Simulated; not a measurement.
**Is this AlH3 structure stable?**

It was reached by relaxing an invented guess, and it needn't be the stable form of this composition.

The calculation used DFT PBE, scalar-relativistic, plane waves, PAW. Cutoff 420 eV, Γ-centred 10×6×4 mesh (8-atom cell), Gaussian smearing of 0.02 eV, no spin polarisation.

```
CELL_PARAMETERS angstrom
2.61056 0.00000 0.00000
1.20134 5.10477 0.00000
0.00049 0.10633 6.63012
ATOMIC_POSITIONS crystal
Al 0.50000 0.50000 0.50000
Al 0.50000 0.50000 0.00000
H 0.89756 0.72238 0.95490
H 0.89754 0.72237 0.53965
H 0.10246 0.27763 0.46035
H 0.10244 0.27762 0.04510
H 0.54214 0.40839 0.75112
H 0.45786 0.59161 0.24888
```

The zero of energy is the elements' standard structures at the same level (H₂ as a molecule); no fitted shifts are applied.

Question: These tests were run: energy against the elements; phonons on a 4×1×1 q mesh. What do they show?

Answer:

```json
{"test": "energy against the elements", "result": "+0.021 eV/atom"}
{"test": "phonons on a 4×1×1 q mesh", "result": "no imaginary mode on the mesh, but the interpolation dips to 92i cm⁻¹ between its points"}
```

It fails none of these tests outright. Undecided within the accuracy: energy against the elements and phonons on a 4×1×1 q mesh.

No dispersion correction is applied, so the spacing and binding between layers, chains or molecules are poorly described. With hydrogen, zero-point motion can shift formation energies by some tens of meV/atom. The run for the phonons used a 12×6×4 k mesh. Another cell of AlH3 relaxed alike, in R-3c (a cell as deposited in COD), lies 24 meV/atom lower, so this cell isn't the stable form at this level.

Wall time of the runs, where recorded: PBE single point (8 atoms), 3.3 s; PBE cell relaxation (3 runs, 8 atoms), 7.9 s to 1.9 min each; PBE phonon run, 11 min. They ran on one thread of Arm Neoverse V2. Launch command: `dft run input.yaml --threads 1 --pin off --max-ram 2560MiB --backend cpu --events-out ev --progress --plain --runs-dir out`. This isn't a like-for-like benchmark. The hosts were shared with other jobs. The program was a development build.
